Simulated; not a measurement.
An input:

Input:
```yaml
crystal:
  lattice:
    - [3.3005920961, 4.4183924532, 0.0]
    - [-3.3005920961, 4.4183924532, 0.0]
    - [-2.7774160547, 0.0, 6.3679014445]
  atoms:
    - { symbol: Ca, position: [0.83277924, 0.83277924, 0.25] }
    - { symbol: Ca, position: [0.16722076, 0.16722076, 0.75] }
    - { symbol: Mg, position: [0.5, 0.5, 0.0] }
    - { symbol: Mg, position: [0.5, 0.5, 0.5] }
    - { symbol: As, position: [0.8212419889, 0.8212419889, 0.75] }
    - { symbol: As, position: [0.1787580111, 0.1787580111, 0.25] }
    - { symbol: O, position: [0.881007114, 0.2403418625, 0.0723398104] }
    - { symbol: O, position: [0.7596581375, 0.118992886, 0.5723398104] }
    - { symbol: O, position: [0.8300815748, 0.5988478327, 0.6188794071] }
    - { symbol: O, position: [0.4011521673, 0.1699184252, 0.1188794071] }
    - { symbol: O, position: [0.5988478327, 0.8300815748, 0.8811205929] }
    - { symbol: O, position: [0.1699184252, 0.4011521673, 0.3811205929] }
    - { symbol: O, position: [0.118992886, 0.7596581375, 0.9276601896] }
    - { symbol: O, position: [0.2403418625, 0.881007114, 0.4276601896] }
    - { symbol: F, position: [0.4162286531, 0.4162286531, 0.75] }
    - { symbol: F, position: [0.5837713469, 0.5837713469, 0.25] }
kpoints:
  mp_grid: { grid: [6, 6, 5] }
  band_path:
    path:
      - [[0.0, 0.0, 0.0], [0.5, 0.5, 0.0], [0.5, 0.5, 0.5], [0.0, 0.0, 0.5], [0.0, 0.0, 0.0]]  # Γ-Y-M-A-Γ
      - [[0.0, 0.5, 0.5], [0.0, 0.0, 0.0], [0.0, 0.5, 0.0]]  # L_2-Γ-V_2
      - [VBM, CBM]
    npoints: 10
basis: { xc_grid: 2 }
hamiltonian:
  xc: lda
  pseudopotentials: { kind: paw }
scf:
  n_extra_bands: 32
  convergence: { dr2_threshold: 0.0000000001 }
  occupations: { method: fixed }
checkpoint: { write: static.run }
output:
  forces: true
  stress: true
  eigenvalues: true
  cutoff_correction: 700 eV
  dos:
    e_range: [-15.0, 12.0]
    de: 0.05
    nscf_kmesh: { grid: [9, 9, 7] }
    projected: { site_lists: { cell: [As, Ca, F, Mg, O] } }
```

Q: How many symmetry operations and irreducible k-points will the run report?

A: 4 operations, 55 of 180 k-points.

Q: With a cutoff of 420 eV, how many plane waves at Γ?

A: 3619.

It took about 5 core-minutes (a rough figure) on shared server cores.

Space group C2/c. The workflow started from a Materials Project entry (that database holds measured and hypothetical structures alike); the Crystallography Open Database files this formula in space group No. 15, but the cells were not matched. Its standing as an ambient phase is unchecked. The cell was relaxed with LDA under the symmetry of its start; its stability against distortions is not shown here.

Potentials: the later of the program's two PAW sets.

The program is a plane-wave DFT code.
